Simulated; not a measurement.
## TlBi3: what symmetry allows forces and stress to be

```xyz
4
Lattice="5.0913 -0.3021 -0.3021 -0.3021 5.0913 0.3021 -0.3021 0.3021 5.0913" Properties=species:S:1:pos:R:3 pbc="T T T"
Tl    0.1992   -0.1992   -0.1992
Bi   -0.4932    2.6152    2.7864
Bi    2.3050    0.1911    2.3130
Bi    2.4762    2.4843    0.1911
```

Computed with DFT PBEsol, scalar-relativistic, plane waves, PAW.

Plane waves to 420 eV, a k mesh through Γ of 9×9×9 on the computed 4-atom cell and Gaussian smearing (0.10 eV); no spin polarisation.

This distorted cell has space group R3, with 3 operations.

Task: Without a calculation: in which directions can each atom feel a force?

Result: A force must be left unchanged by every operation that keeps its atom in place, so it lies in the space that those operations leave fixed. Atoms that the group maps onto each other feel forces of one size.
```tsv
atom	site symmetry	operations at the site	equivalent to atom	allowed force (Cartesian)
Tl1	3.	3	1	along (-0.58, 0.58, 0.58)
Bi2	1	1	2	any direction
Bi3	1	1	2	any direction
Bi4	1	1	2	any direction
```

That leaves 4 independent force components of 12, tied by 1 condition that the forces sum to zero, so 3 remain. A relaxation in this cell that keeps the symmetry moves the atoms in these directions alone.

Task: And the stress tensor?

Result: It must be invariant under the point group, which leaves 2 independent components: xx = yy, xx = zz, yy = zz, xz = xy. Further linear relations between components hold in this frame.

Task: Do the computed values obey this?

Result: Yes. Forces (eV/Å):
```
Tl1  0.036 -0.036 -0.036
Bi2  0.236  0.082  0.190
Bi3 -0.190 -0.236  0.082
Bi4 -0.082  0.190 -0.236
```

Stress (GPa, compression positive, xx yy zz yz xz xy): -0.68 -0.68 -0.68 -1.94 1.94 1.94. The program imposes the same operations on density, forces and stress, so this confirms the analysis and is no independent test of the calculation.

Spin–orbit coupling is left out, which can shift energies with elements as heavy as these.

Cost: the PBEsol single point behind this (4 atoms in its input) took 29 s of wall time on one thread (processor not recorded). Command: `dft run input.yaml --threads 1 --pin off --max-ram 1331MiB --backend cpu --events-out ev --progress --plain --runs-dir out`. The program was a development build.
